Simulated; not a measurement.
# Notes on a calculation: RaCu, relaxed from a CuAu-type start to space group Pm-3m (read at 0.02 Å)

The computed numbers are results of r²SCAN, scalar-relativistic (no spin polarisation) in a plane-wave PAW code at 600 eV, 8×8×8 k-mesh, Gaussian smearing of 0.05 eV; PAW files: the program's generated set soft_2.

This is a trial structure made by placing the elements on a prototype's sites, so it needn't be the stable form.

The start:

```cif
data_structure
_symmetry_space_group_name_H-M 'P 1'
_symmetry_Int_Tables_number 1
_cell_length_a 3.8583
_cell_length_b 3.8583
_cell_length_c 5.0571
_cell_angle_alpha 90.000
_cell_angle_beta 90.000
_cell_angle_gamma 90.000
_cell_volume 75.28
loop_
_atom_site_label
_atom_site_type_symbol
_atom_site_fract_x
_atom_site_fract_y
_atom_site_fract_z
_atom_site_occupancy
Ra1 Ra 0.00000 0.00000 0.00000 1
Cu1 Cu 0.50000 0.50000 0.50000 1
```

The first steps of the search for zero pressure:

```tsv
run	level	k-mesh	kind	V (Å³/atom)	P (GPa)	gap on the mesh (eV)
1	PBE	6×6×4	fixed cell	37.64	-1.7	metal
2	PBE	6×6×4	shape and atoms relaxed, volume fixed	37.64	-1.7	metal
```

Problem. At which volume does r²SCAN reach zero pressure?

Solution. 33.64 Å³/atom, about 10.6 % under the start.

The steps that followed:

```tsv
run	level	k-mesh	kind	V (Å³/atom)	P (GPa)	E − E(final) (meV/atom)	gap on the mesh (eV)
3	PBE	6×6×4	shape and atoms relaxed, volume fixed	37.21	-1.6	–	metal
4	PBE	6×6×4	shape and atoms relaxed, volume fixed	35.35	-0.7	–	metal
5	PBE	6×6×4	shape and atoms relaxed, volume fixed	34.12	0.0	–	metal
6	r²SCAN	8×8×8	shape and atoms relaxed, volume fixed	34.12	-0.3	0.2	metal
7	r²SCAN	8×8×8	shape and atoms relaxed, volume fixed	33.98	-0.2	0.1	metal
8	r²SCAN	8×8×8	shape and atoms relaxed, volume fixed	33.64	0.0	0.0	metal
```

The cell is relaxed to zero pressure at this level.

The final structure (symmetry read at 0.01 Å). It takes space group Pm-3m (No. 221, cubic). Conventional cell: a = 4.067 Å, b = 4.067 Å, c = 4.067 Å, α = 90.00°, β = 90.00°, γ = 90.00°. Ra (site symmetry m-3m) has 8 Cu at 3.52 Å as nearest neighbours. Cu (site symmetry m-3m) has 8 Ra at 3.52 Å as nearest neighbours. (Shells end 15 % past the nearest neighbour.)

- At the final geometry the gap, band path included, is zero (metallic).
- Against the elements' standard states, run alike and uncorrected, the formation energy is 0.23 eV/atom, so this structure is unstable against them at this level.
- The runs in the table took roughly 12 core-minutes.

**Reading the result.**

With 39 valence electrons in the calculation's cell and no magnetic order, the bands, two electrons each, can't all be full or empty: band theory demands a metal. (Only strong correlation, outside this picture, could make a Mott insulator of it.)

Spin–orbit coupling, which matters for such heavy elements, is left out.
